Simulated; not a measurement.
AlP (zinc blende, F-43m), a = 5.4784 Å, b = 5.4784 Å, c = 5.4784 Å, α = 90.00°, β = 90.00°, γ = 90.00°; the cell used has 2 atoms.

Relaxed with r²SCAN. Independent-particle spectrum: no excitons, no local fields, no scissors shift; 0.1 eV broadening; ε₁ of the summed bands alone.

Tabulate the dielectric function from r²SCAN in a plane-wave PAW code.



```csv
E (eV),ε₁ xx,ε₂ xx
0.0,7.64,0.00
0.3,7.66,0.00
0.6,7.72,0.00
0.9,7.83,0.00
1.2,7.99,0.00
1.5,8.20,0.00
1.8,8.48,0.00
2.1,8.86,0.00
2.4,9.34,0.00
2.7,9.99,0.00
3.0,10.87,0.00
3.3,12.14,0.00
3.6,14.13,0.00
3.9,18.16,0.11
4.2,25.21,7.53
4.5,23.91,17.52
4.8,17.94,30.07
5.1,-6.13,29.02
5.4,-5.89,15.39
5.7,-1.80,11.74
6.0,-4.35,17.60
6.3,-7.16,10.95
6.6,-6.01,8.29
6.9,-5.73,7.08
7.2,-5.26,5.78
7.5,-4.80,4.94
7.8,-4.43,4.16
8.1,-3.90,3.59
8.4,-3.78,3.29
8.7,-3.45,2.72
9.0,-3.02,2.37
9.3,-2.90,2.39
9.6,-2.88,1.87
9.9,-2.49,1.59
10.2,-2.29,1.43
10.5,-2.10,1.28
10.8,-1.95,1.15
11.1,-1.82,1.00
11.4,-1.67,0.82
11.7,-1.50,0.69
12.0,-1.32,0.58
```

From ε at 4.2 eV (xx: 25.21 + 7.53i), find n, k, the normal reflectivity and the absorption coefficient.

n = 5.08, k = 0.742, R = 46 %, α = 2kE/ħc = 320000 cm⁻¹.

With all bands, ε∞ without local fields is 7.65. DFPT, with local fields, gives 7.32.

Symmetry was held in the r²SCAN relaxation; phonons on a q-mesh show no instability.

Potentials: the earlier of the program's two PAW sets.
